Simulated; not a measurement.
MoSe₂:
```
MoSe2
1.0
    0.00000     3.05538     3.05538
    3.05538     0.00000     3.05538
    3.05538     3.05538     0.00000
Mo Se
1 2
Cartesian
  0.00000   0.00000   0.00000
  1.52769   1.52769   1.52769
  4.58307   4.58307   4.58307
```

Relaxed with PBEsol. Special points in fractions of this cell's reciprocal vectors: Γ (0.000, 0.000, 0.000); X (0.500, 0.000, 0.500); U (0.625, 0.250, 0.625); K (0.375, 0.375, 0.750); L (0.500, 0.500, 0.500); W (0.500, 0.250, 0.750).

Q: List the band energies nearest the Fermi level at these points for the unnamed program at the PBEsol level (PAW).

A: In eV from the Fermi level; about four levels below and three above (degenerate sets whole), none deeper than 8.9 eV; points with the same levels are listed once.

```json
[
 {"k": "Γ", "below": "-0.87 -0.87 -0.19 -0.19 -0.19", "above": "3.97 3.97 3.97"},
 {"k": "X", "below": "-2.22 -2.22 -0.74 -0.03", "above": "1.41 1.56 3.71 3.71"},
 {"k": "U", "below": "-4.76 -2.91 -2.05 -0.20", "above": "0.12 0.59 1.58"},
 {"k": "L", "below": "-2.82 -2.82 -0.47 -0.47", "above": "1.34 3.81 3.81"},
 {"k": "W", "below": "-3.56 -3.56 -2.15 -0.20", "above": "0.36 1.13 1.79 1.79"}
]
```

Space group Fm-3m (fluorite or antifluorite type). A made-up cell: these elements were put on the sites of a structure type; neither database checked (COD, Materials Project) lists it. It is not the phase usual at ambient conditions (space group No. 194). The PBEsol relaxation kept the symmetry of its start; of distortions, only those at the zone centre were tested. No spin polarisation was allowed. Scalar-relativistic: spin–orbit coupling is off unless named, which matters more the heavier the elements.

Potentials: the earlier of the program's two PAW sets. The files were generated under PBE; for other functionals the program regenerates the frozen cores, and for LDA and PBEsol the local potential too.
